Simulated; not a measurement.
Ir:
```yaml
crystal:
  lattice:
    - [0.00000, 2.75311, 2.75311]
    - [2.75311, 0.00000, 2.75311]
    - [2.75311, 2.75311, 0.00000]
  atoms:
    - { symbol: Ir, position: [0.00000, 0.00000, 0.00000] }
    - { symbol: Ir, position: [0.25000, 0.25000, 0.25000] }
```

Relaxed with PBEsol. Special points in fractions of this cell's reciprocal vectors: Γ (0.000, 0.000, 0.000); X (0.500, 0.000, 0.500); U (0.625, 0.250, 0.625); K (0.375, 0.375, 0.750); L (0.500, 0.500, 0.500); W (0.500, 0.250, 0.750).

Problem. List the band energies nearest the Fermi level at these points for DFT-PBEsol with PAW potentials.

Solution. In eV from the Fermi level; about four levels below and three above (degenerate sets whole), none deeper than 8.9 eV; points with the same levels are listed once.

| k | below | above |
|---|---|---|
| Γ | -4.83 -4.83 -4.83 -1.81 -1.81 -1.81 | 0.87 0.87 10.73 |
| X | -3.79 -3.79 -2.58 -2.58 | 0.62 0.62 2.02 2.02 |
| U | -4.07 -2.96 -2.86 -2.62 | 0.85 0.99 1.08 |
| L | -4.89 -4.89 -2.10 -1.03 -1.03 | 0.29 0.29 1.50 |
| W | -3.31 -3.31 -3.03 -3.03 | 1.13 1.13 1.61 1.61 |

Space group Fd-3m (diamond). The start of the workflow was typed in or built on a structure type; neither database checked (COD, Materials Project) lists it. It is not the phase usual at ambient conditions (space group No. 225). The cell was relaxed with PBEsol under the symmetry of its start; of distortions, only those at the zone centre were tested. The run is not spin-polarised. Spin–orbit coupling is left out wherever it is not named.

Potentials: the earlier of the program's two PAW sets. The files were generated under PBE; for other functionals the program regenerates the frozen cores, and for LDA and PBEsol the local potential too.
